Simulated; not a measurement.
The end point of a relaxation of GaCo. These are PBEsol (plane waves to 420 eV, PAW, scalar-relativistic) values and carry that method's errors.

```
CELL_PARAMETERS angstrom
      2.83998     0.00000     0.00000
      0.00000     2.83998     0.00000
      0.00000     0.00000     2.83998
ATOMIC_POSITIONS crystal
  Ga 0.50000 0.50000 0.50000
  Co 0.00000 0.00000 0.00000
```

Question: Determine the symmetry and give the standard cell with its independent sites.

Answer: Space group Pm-3m (No. 221); a = b = c = 2.840 Å, α = β = γ = 90.00°

| atom | site | symmetry | x | y | z |
|---|---|---|---|---|---|
| Ga | 1b | m-3m | 0.5000 | 0.5000 | 0.5000 |
| Co | 1a | m-3m | 0.0000 | 0.0000 | 0.0000 |

This is the CsCl type.

Question: Give the shortest distances between elements (the closest pairs, up to four, under 3.6 Å).

Answer: Co–Ga 2.46 Å; Ga–Ga 2.84 Å; Co–Co 2.84 Å.

| Item | Result |
|---|---|
| Volume per atom | 11.45 Å³ |
| Density | 9.33 g/cm³ |
| Band gap | no gap (metallic) |
| Density of states at the Fermi level | about 0.61 states/eV/atom (0.05 eV Fermi–Dirac broadening, 16×16×16 k-mesh) |
| Magnetic moment | zero (the starting moments vanished) |

No spin polarisation in the result: the starting moments vanished. A magnetic state may lie lower.

The run could not lose the symmetry of its start; a randomly shaken copy of 4 atoms returns to this structure.
